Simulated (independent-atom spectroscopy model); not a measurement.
## Ba₂Ti₆O₁₃: ion backscattering

Material: Ba₂Ti₆O₁₃, density 4.759 g/cm³ (from a DFT-relaxed cell). Calculated for a thin film: kinematic factor at the mean atomic weight, Rutherford cross section in the laboratory frame with L'Ecuyer screening, area = atoms × cross section. Energy loss, isotope splitting and nuclear resonances are left out, resolution is ideal, and atoms about as light as the ion give no peak.

Conditions: 2 MeV ⁷Li ions, scattering angle 170°.

```
energy (keV)  assignment  relative intensity  kinematic factor  cross section (b/sr)
         309           O                 8.9            0.1544                 0.124
        1113          Ti                45.1            0.5565                  1.37
        1633          Ba               100.0            0.8163                  9.08
```

Question: How do the shares of the listed intensity compare with the atomic fractions?

Answer: Ba: 64.9 % of the intensity, 9.5 % of the atoms; Ti: 29.3 % of the intensity, 28.6 % of the atoms; O: 5.8 % of the intensity, 61.9 % of the atoms. The Rutherford cross section grows roughly as Z².
